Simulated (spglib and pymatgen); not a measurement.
# SrSi structure problem

This cell was written in a non-standard basis with a shifted origin.

```
SrSi
1.0
    2.40531     5.42356    -1.63064
    1.11213    -6.38098    -3.51502
   -1.12224    -0.65731    -3.84164
Si Sr
2 2
Direct
  0.69608   0.14235   0.28731
  0.82350   0.01493   0.91473
  0.12108   0.71735   0.21231
  0.39850   0.43993   0.98973
```

Task: Find the space group, the conventional cell and the occupied Wyckoff positions.

Result: Orthorhombic, point group mmm, Pearson symbol oS8; the primitive cell holds 4 atoms. Sites, in one of the equivalent choices of origin:

Space group Cmcm (No. 63); a = 4.829 Å, b = 11.319 Å, c = 4.056 Å, α = 90.00°, β = 90.00°, γ = 90.00°

| atom | site | symmetry | x | y | z |
|---|---|---|---|---|---|
| Sr | 4c | m2m | 0.0000 | 0.6387 | 0.2500 |
| Si | 4c | m2m | 0.0000 | 0.0637 | 0.7500 |

The structure is the DFT-relaxed one (GGA, GGA+U or r2SCAN) of Materials Project entry mp-2661. By spglib and pymatgen, symprec 0.01 Å.
